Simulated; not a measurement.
# Stress against strain in ZrB$_{2}$

```xyz
3
Lattice="3.1650 0.0000 0.0000 -1.5825 2.7410 0.0000 0.0000 0.0000 3.5200" Properties=species:S:1:pos:R:3 pbc="T T T"
Zr    0.0000    0.0000    0.0000
B     0.0000    1.8273    1.7600
B     1.5825    0.9137    1.7600
```

Atom numbers follow the list: Zr1, B2, B3.

The geometry is COD entry 1510856, unchecked; take it as a test cell.

All numbers below come from DFT, LDA, all-electron LAPW, scalar-relativistic.

Settings: a Γ-centred 12×12×9 k mesh, Fermi–Dirac smearing of 0.05 eV, basis error target 1 meV/atom, no spin polarisation.

The strain is applied along the Cartesian axes of the cell as listed (γ is the engineering shear, twice εxy = εyz = εzx). Fractional coordinates are held (clamped ions).

σ is the change of stress from the unstrained cell, whose pressure is -7.28 GPa (positive in compression); in σ tension is positive, so slopes are stress–strain coefficients at that pressure. In a metal the k mesh adds noise.

Only quantities that a quadratic follows smoothly over the whole series are listed; rougher ones are left out.

```
      γ  σxy (GPa)  σyz (GPa)
-0.0300      -8.03      -7.83
-0.0200      -5.30      -5.14
-0.0100      -2.62      -2.53
 0.0000       0.00       0.00
 0.0200       5.05       4.90
 0.0300       7.47       7.28
```

(1) Fit the series and read off the stiffness at zero strain.

(2) One run, at γ = 0.0100, is withheld. Predict its row.

Results:

(1) Least-squares fits y = p0 + p1 x + p2 x² to the rows give σxy (GPa): p1 = 258, p2 = -310; σyz (GPa): p1 = 252, p2 = -310.

(2) The fits give 2.55, 2.49; the run gave 2.56, 2.47.

Timing: 7 timed runs behind this (inputs of 3 atoms) took 51 s to 2 min of wall time each (median 1.9 min), on one thread of Arm Neoverse N1 or Arm Neoverse V1. Launch command: `dft run input.yaml --threads 1 --pin off --max-ram 6144MiB --backend cpu --events-out ev --progress --plain --runs-dir out`. The hosts were shared, and the program was a development build.
